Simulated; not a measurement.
HfSO:
```xyz
12
Lattice="5.6459 0.0000 0.0000 0.0000 5.6459 0.0000 0.0000 0.0000 5.6459" Properties=species:S:1:pos:R:3 pbc="T T T"
Hf     3.8396     4.6293     1.0167
Hf     4.6293     1.0167     3.8396
Hf     1.0167     3.8396     4.6293
Hf     1.8063     1.8063     1.8063
S      5.1804     2.3575     0.4655
S      3.2885     3.2885     3.2885
S      2.3575     0.4655     5.1804
S      0.4655     5.1804     2.3575
O      2.2908     3.3551     0.5322
O      0.5322     2.2908     3.3551
O      5.1138     5.1138     5.1138
O      3.3551     0.5322     2.2908
```

Relaxed with PBEsol. Special points in fractions of this cell's reciprocal vectors: Γ (0.000, 0.000, 0.000); X (0.000, 0.500, 0.000); M (0.500, 0.500, 0.000); R (0.500, 0.500, 0.500); X1 (0.500, 0.000, 0.000).

Problem. List the band energies nearest the valence-band maximum at these points for DFT-PBEsol with spin–orbit coupling with PAW potentials.

Solution. In eV from the valence-band maximum; about four levels below and three above (degenerate sets whole), none deeper than 8.9 eV; points with the same levels are listed once.

| k | below | above |
|---|---|---|
| Γ | 0.00 0.00 0.00 0.00 | 3.52 3.52 3.56 3.56 3.56 3.56 |
| X | -0.50 -0.50 -0.49 -0.49 | 3.37 3.37 3.44 3.44 3.45 3.45 |
| M | -0.78 -0.78 -0.78 -0.78 | 3.25 3.25 3.25 3.25 |
| R | -0.77 -0.77 -0.77 -0.77 -0.77 -0.77 | 2.80 2.80 2.80 2.80 2.80 2.80 |

Space group P2_13. The first step of the workflow began from a Materials Project structure, measured or hypothetical; the Crystallography Open Database copy checked does not list it. Whether it is the stable phase at ambient conditions was not checked. The cell was relaxed with PBEsol under the symmetry of its start; whether a distortion lowers the energy is not shown. The run is not spin-polarised.

Potentials: the earlier of the program's two PAW sets. The files were generated under PBE; for other functionals the program regenerates the frozen cores, and for LDA and PBEsol the local potential too.
